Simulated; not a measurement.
Data sheet: Sr$_{2}$HN (DFT)

Sr₂HN:
```
CELL_PARAMETERS angstrom
      1.88306     1.08719     6.24328
     -1.88306     1.08719     6.24328
      0.00000    -2.17437     6.24328
ATOMIC_POSITIONS crystal
  Sr 0.76096 0.76096 0.76096
  Sr 0.23904 0.23904 0.23904
  H  0.00000 0.00000 0.00000
  N  0.50000 0.50000 0.50000
```

Space group R-3m (No. 166); conventional cell a = 3.766 Å, b = 3.766 Å, c = 18.730 Å, α = 90.00°, β = 90.00°, γ = 120.00°.

Method: plane-wave PAW PBEsol. Geometry: relaxed at this level of theory. Other levels are named where they apply.

**Cell and energy**

```json
{
 "volume_per_atom": "19.17 Å³",
 "density": "4.12 g/cm³",
 "Formation energy from the elements (no fitted shifts)": "-0.69 eV/atom"
}
```

**Electronic structure**

```json
{
 "band_gap": "1.75 eV (indirect)",
 "valence_band_maximum": "on the T–H2 line, 72 % of the way from T (k = 0.271, -0.500, -0.281 in fractions of the reciprocal vectors)",
 "conduction_band_minimum": "at L (3 equivalent valleys)",
 "smallest_direct_gap_on_the_standard_path": "1.78 eV",
 "electron_effective_mass": "0.40, 0.75, 1.0 mₑ (principal values)",
 "Electron effective mass with spin–orbit coupling": "0.40, 0.75, 1.0 mₑ (principal values)",
 "hole_effective_mass": "3.4, 3.8, 4.6 mₑ (principal values)",
 "Hole effective mass with spin–orbit coupling": "3.4, 3.9, 4.6 mₑ (principal values)",
 "HSE06 gap on the PBEsol cell": "2.73 eV",
 "Gap with spin–orbit coupling": "1.75 eV"
}
```

**Mechanics**

```json
{
  "Bulk modulus (Birch–Murnaghan fit)": "42.7 GPa",
  "Pressure derivative B′": "3.9",
  "Elastic constants (relaxed ions, GPa)": "C11 = 108, C12 = 26.7, C13 = 20.0, C14 = 0.6, C33 = 63.8, C44 = 25.4",
  "mechanical_stability": "stable (all eigenvalues of C positive)",
  "hill_bulk_and_shear_moduli": "44.3 and 31.5 GPa",
  "Young's modulus": "76.3 GPa",
  "Poisson's ratio": "0.21",
  "debye_temperature_from_the_elastic_constants": "340 K"
}
```

**Dielectric response**

```json
{
 "Electronic dielectric constant ε∞ (DFPT)": "5.89 (xx = yy), 5.63 (zz)",
 "Born charges (a third of the trace)": "Sr +2.22, H -1.21, N -3.22 e"
}
```

**Charges**

```json
{
  "bader_charges": "Sr +1.32, H -0.76, N -1.87 e"
}
```

The workflow started from a Materials Project entry (that database holds measured and hypothetical structures alike); the Crystallography Open Database copy checked does not list it. Its standing as an ambient phase is unchecked. The cell was relaxed with PBEsol under the symmetry of its start; its stability against distortions is not shown here. The references are the lowest solids computed at this level, not always the standard phases (solids in place of the gases). Spin–orbit coupling is left out wherever it is not named.

Potentials: the later of the program's two PAW sets.
